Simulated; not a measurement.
## Is this TaCuN₂ stable against decomposition?

Theory: DFT PBE, scalar-relativistic, plane waves, PAW. All cells share a 420 eV cutoff and Γ-centred k meshes spaced about 0.3 Å⁻¹ or finer (0.25 for metals, 2π included). No spin polarisation.

Formation energies are uncorrected and refer to the elements' standard structures at the same level (N₂ as a molecule).

Temperature and zero-point effects are left out. These runs have no spin–orbit coupling, which can matter for Ta.

The competitors are the elements and 6 reference phases of this chemical system (from databases or known types: Cu3N, Ta2N, Ta3N5, Ta5N6, TaCuN2, TaN), relaxed at the same level; other known phases may be missing.

The candidate was reached from: a relaxed cell, shaken at random and relaxed again.

```xyz
8
Lattice="5.9046 -1.5794 0.0000 5.9046 1.5794 0.0000 -0.8685 0.0000 5.3991" Properties=species:S:1:pos:R:3 pbc="T T T"
Ta    2.9524    0.0000    1.3569
Ta    7.9883    0.0000    4.0422
Cu    5.9046    0.0000    0.0000
Cu   -0.4342    0.0000    2.6995
N     7.7438    0.0000    0.3255
N     1.4009    0.0000    2.9405
N     3.1970    0.0000    5.0735
N     9.5399    0.0000    2.4585
```

The lowest competing mixture at this composition:

```tsv
phase	space group	source	share of atoms	ΔE_f (eV/atom)
Cu	-	element	0.2500	-0.0001
N₂ gas	-	element	0.0833	0.000
Ta3N5	Cmcm (No. 63)	Materials Project	0.6667	-1.039
```

The lowest database cell of Cu (-0.0001) lies slightly below the reference, hence the non-zero entry.

Problem. What are the hull's energy here, the candidate's formation energy and its margin?

Solution. The hull lies at -0.693 eV/atom, the weighted sum of the last column. The candidate has -0.537 eV/atom, which is 156 meV/atom above it (155 meV/atom from unrounded values). At finite temperature the entropy of the gas favours decomposition further. The part of the Crystallography Open Database at hand lists this formula in another space group (No. 166).
